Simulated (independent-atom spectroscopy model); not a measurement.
**Photoelectron survey of Cr₂CdSe₄**

Material: Cr₂CdSe₄, density 5.722 g/cm³ (from a cell in the Crystallography Open Database). Simulated without chemical shifts from Dirac-Slater cross sections, dipole angular factors and TPP-2M paths; analyser transmission is flat. The TPP-2M gap parameter is set to 0, which shortens the paths if the solid is an insulator. Listed are full shells bound by more than 14 eV, with kinetic energy above 150 eV and area above 1 % of the strongest (a doublet is listed only if both partners pass the cuts on binding and kinetic energy, and then whole if its stronger partner passes 1 %); Auger lines and the 2s levels of N, O and F are left out, and shallow levels are bands in real solids.

Conditions: photon energy 1486.7 eV, 60° between source and analyser.

Peaks as binding energy (eV) (assignment, relative intensity): 42.2 (Cr 3p, 20.6), 54.6 (Se 3d5/2, 46.4), 55.5 (Se 3d3/2, 31.9), 63.9 (Cd 4p, 19.9), 74.1 (Cr 3s, 10.7), 109.8 (Cd 4s, 6.1), 160.7 (Se 3p3/2, 100.0), 166.5 (Se 3p1/2, 51.7), 229.6 (Se 3s, 47.3), 405.2 (Cd 3d5/2, 82.5), 411.9 (Cd 3d3/2, 56.8), 574.1 (Cr 2p3/2, 94.9), 583.8 (Cr 2p1/2, 48.7), 618.4 (Cd 3p3/2, 52.3), 652.6 (Cd 3p1/2, 25.1), 696.0 (Cr 2s, 46.2), 772.0 (Cd 3s, 16.9).
